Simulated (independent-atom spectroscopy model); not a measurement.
**X-ray reflectivity of Ti / Ir / BaTiO₃ / Fe / MgO**

Model calculation of the specular X-ray reflectivity by Parratt recursion with Névot-Croce roughness and Henke factors; no beam divergence or background; θ is the grazing angle of incidence, not 2θ. Photon energy 8047.8 eV; layers from the top.

```tsv
layer	density (g/cm³)	thickness (nm)	roughness of its top (nm)
Ti	4.48	16.6	0.42
Ir	22.12	10.2	0.11
BaTiO₃	5.66	16.4	0.79
Fe	7.46	15.8	0.89
MgO	3.58	substrate	0.46
```

(θ (°), log₁₀ R): (0.070, -0.02), (0.090, -0.02), (0.110, -0.03), (0.130, -0.04), (0.150, -0.04), (0.170, -0.05), (0.190, -0.06), (0.210, -0.07), (0.230, -0.09), (0.250, -0.10), (0.270, -0.13), (0.290, -0.17), (0.310, -0.24), (0.330, -0.38), (0.350, -0.65), (0.370, -0.77), (0.390, -0.47), (0.410, -0.31), (0.430, -0.26), (0.450, -0.26), (0.470, -0.30), (0.490, -0.35), (0.510, -0.41), (0.530, -0.45), (0.550, -0.44), (0.570, -0.43), (0.590, -0.45), (0.610, -0.50), (0.630, -0.60), (0.650, -0.78), (0.670, -1.08), (0.690, -1.48), (0.710, -1.89), (0.730, -2.33), (0.750, -2.52), (0.770, -2.04), (0.790, -1.66), (0.810, -1.49), (0.830, -1.46), (0.850, -1.46)

The reflectivity stays below one half from 0.49° on. Away from its ends the grid shows 2 minima deeper than 0.02 in log₁₀ R, and log₁₀ R is -1.5 at 0.85°. Above the critical angle this step would barely resolve the fastest fringes.
